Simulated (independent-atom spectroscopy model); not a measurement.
# LaMn₇O₁₂: electron backscattering and penetration

Material: LaMn₇O₁₂, density 5.42 g/cm³ (from a DFT-relaxed cell). Monte Carlo simulation with 6000 electron tracks, free-atom Dirac elastic cross sections and the Joy-Luo stopping power; no straggling, secondaries or channelling.

Beam tilt 0° from the normal.

```tsv
beam (keV)	backscatter coefficient	mean exit energy / beam energy	depth holding 99 % of tracks (nm)	median deposition depth (nm)	radius holding 90 % of exits (nm)
2	0.26	0.67	42	14	21
7	0.24	0.66	300	97	160
25	0.25	0.66	2400	800	1400
```

Run: 1.3 s of CPU time on 1 thread of Intel(R) Xeon(R) Processor @ 2.60GHz (shared host), peak memory 0.87 GiB.
